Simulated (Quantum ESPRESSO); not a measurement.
## Quadrupole interaction in SrCl₂ (changed cell)

```
SrCl2
1.0
    0.00000     3.51724     3.46475
    3.51724     0.00000     3.46475
    3.51724     3.51724     0.00000
Sr Cl
1 2
Cartesian
  0.00000   0.00000   0.00000
  5.27587   5.27587   5.19712
  1.75862   1.75862   1.73237
```
The cell was made here from a computed Materials Project entry: strained by -1 % along the cube axis and by +0.5 % across it, atoms relaxed (PBE without dispersion, pw.x of a modified build of Quantum ESPRESSO, symmetry kept). The parent is SrCl2 in Fm-3m; whether this form has been observed was not checked. Stability against distortions was not tested.

Computed: field gradients by a PBE PAW density (pw.x of Quantum ESPRESSO, JTH datasets) with the all-electron reconstruction of Petrilli and co-workers, 25 Ha, k-mesh 6×6×6 through Γ.

| site | site symmetry | Vzz (a.u.) | η_Q | ∣C_Q∣ (MHz) |
|---|---|---|---|---|
| Sr (atom 1) | 4/mmm | 0.028 | 0.00 | 2.02 (⁸⁷Sr) |
| Cl (atoms 2, 3) | -4m2 | -0.046 | 0.00 | 0.88 (³⁵Cl) |

Quadrupole moments taken as inputs (sizes, barn, from the tables of PySCF and pymatgen): ⁸⁷Sr 0.305, ³⁵Cl 0.0817.

Convention: |Vzz| is the largest principal value, η_Q = (Vxx − Vyy)/Vzz, |C_Q| = |eQVzz/h|. Cores are frozen. Against all-electron runs on small test molecules, this scheme's |Vzz| missed by −3 to −9 % on Cl. Sr had no test against all-electron runs. Static lattice: thermal averaging is not included.
